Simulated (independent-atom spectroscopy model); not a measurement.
Calculated: specular X-ray reflectivity by Parratt recursion with Névot-Croce roughness and Henke factors; no beam divergence or background; θ is the grazing angle of incidence, not 2θ. Photon energy 17479.3 eV (λ = 0.7093 Å).

Question: A film of CeO₂ lies on SiC (density 3.21 g/cm³, roughness 0.97 nm). What thickness, density and surface roughness give this curve?

(θ (°), log₁₀ R): (0.080, -0.02), (0.110, -0.03), (0.140, -0.07), (0.170, -0.30), (0.200, -1.78), (0.230, -1.36), (0.260, -1.89), (0.290, -2.77), (0.320, -2.31), (0.350, -2.62), (0.380, -3.63), (0.410, -3.26), (0.440, -3.24), (0.470, -3.86), (0.500, -4.46), (0.530, -4.01), (0.560, -4.23), (0.590, -5.11), (0.620, -5.10), (0.650, -4.88), (0.680, -5.29), (0.710, -6.33), (0.740, -5.88), (0.770, -5.86), (0.800, -6.43), (0.830, -7.35), (0.860, -6.80), (0.890, -6.93), (0.920, -7.69), (0.950, -8.26), (0.980, -7.83), (1.010, -8.11)

Answer: The curve was made with thickness 17.6 nm, density 7.05 g/cm³ and roughness 0.99 nm. In a fit the fringe spacing fixes the thickness, the fringe contrast, and the critical angle where the film's is the higher one, the density, and the decay at high angle the roughness. Three successive clear minima on this grid, from 0.71° to 0.95°, give λ/(2Δsin θ) ≈ 17 nm without a refraction correction.
